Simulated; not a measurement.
In plane-wave PAW r²SCAN, WC in the rock salt structure (Fm-3m) relaxes to a = 4.365 Å. C has 6 nearest neighbours from 2.18 Å (octahedral). Its formation energy from the elements is 0.31 eV/atom, with no fitted shifts.

Electronic character: metallic (no gap). Gap from r²SCAN with spin–orbit coupling: none (metallic).

The bulk modulus is 382 GPa. The relaxed-ion elastic constants in GPa are C11 = 769, C12 = 189, C44 = 129. The elastic constants imply a Debye temperature near 517 K. The highest mode at Γ lies at 46.1 meV. Bader charges are W +1.73, C -1.73 e.

The workflow started from a Materials Project entry (that database holds measured and hypothetical structures alike); the Crystallography Open Database copy checked does not list it. It is not the phase usual at ambient conditions (space group No. 187). The cell was relaxed with r²SCAN under the symmetry of its start; whether a distortion lowers the energy is not shown. The run is not spin-polarised. Its formation energy is positive at this level, so the cell may be metastable or incomplete. As this level gives no gap, shear constants depend on the k-mesh and smearing (Fermi–Dirac, 0.1 eV here). The references are the lowest solids computed at this level, not always the standard phases. Spin–orbit coupling is left out wherever it is not named.

Potentials: the earlier of the program's two PAW sets. The files were generated under PBE; for other functionals the program regenerates the frozen cores, and for LDA and PBEsol the local potential too.
